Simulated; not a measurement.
One structure type (Pm-3m), one member withheld

These are results of DFT, LDA, all-electron LAPW, scalar-relativistic, not measurements.

All cells have space group Pm-3m and are held fixed (conventional cell and sites). Prototypes and MP cells are computed structures that needn't be known or stable phases of these compounds. Gaps are the smallest over the k mesh and a high-symmetry path; Bader charges come from PAW runs of the same cells. Semilocal functionals give too small gaps and can close them; gaps under 0.4 eV may also close off the mesh.

No spin–orbit coupling, which matters for the heavy atoms here.

LuPt3: a = 4.03 Å, b = 4.03 Å, c = 4.03 Å; Lu 1a (0.000 0.000 0.000), Pt 3c (0.000 0.500 0.500); 8×8×8 mesh, smearing 0.03 eV, COD 1523563, reported
YTl3: a = 4.68 Å, b = 4.68 Å, c = 4.68 Å; Y 1a (0.000 0.000 0.000), Tl 3c (0.000 0.500 0.500); 8×8×8 mesh, smearing 0.08 eV, COD 1527196, reported
La3Tl: a = 5.06 Å, b = 5.06 Å, c = 5.06 Å; La 3c (0.000 0.500 0.500), Tl 1a (0.000 0.000 0.000); 8×8×8 mesh, smearing 0.08 eV, COD 1522573, reported
Pt3Pb: a = 4.06 Å, b = 4.06 Å, c = 4.06 Å; Pt 3c (0.000 0.500 0.500), Pb 1a (0.000 0.000 0.000); 9×9×9 mesh, smearing 0.03 eV, COD 1523554, reported
TlHg3: a = 4.62 Å, b = 4.62 Å, c = 4.62 Å; Tl 1a (0.000 0.000 0.000), Hg 3c (0.000 0.500 0.500); 9×9×9 mesh, smearing 0.05 eV, COD 1523185, reported
ZrIr3: a = 3.94 Å, b = 3.94 Å, c = 3.94 Å; Zr 1a (0.000 0.000 0.000), Ir 3c (0.000 0.500 0.500); 9×9×9 mesh, smearing 0.03 eV, COD 1523584, reported

| compound | P (GPa) | gap (eV) | Bader charges (e) |
| --- | --- | --- | --- |
| LuPt3 | -5.4 | none | Lu +1.60, Pt -0.53 |
| YTl3 | -2.3 | none | Y +1.39, Tl -0.46 |
| La3Tl | -3.6 | none | La +0.48, Tl -1.43 |
| TlHg3 | -1.5 | none | Tl +0.31, Hg -0.10 |
| ZrIr3 | -6.7 | none | Zr +1.68, Ir -0.56 |

Problem. Predict the row of Pt3Pb (no spin polarisation).

Solution. P (GPa): -2.9, gap (eV): none, Bader charges (e): Pt -0.30, Pb +0.91.

Timing: 12 timed runs behind this (inputs of 4 atoms) took 21 s to 4.3 min of wall time each (median 48 s), on one thread of various Arm Neoverse and Intel Xeon processors. Launch command: `dft run input.yaml --threads 1 --pin off --max-ram 4096MiB --backend cpu --events-out ev --progress --plain --runs-dir out`. The hosts were shared, and the program was a development build.
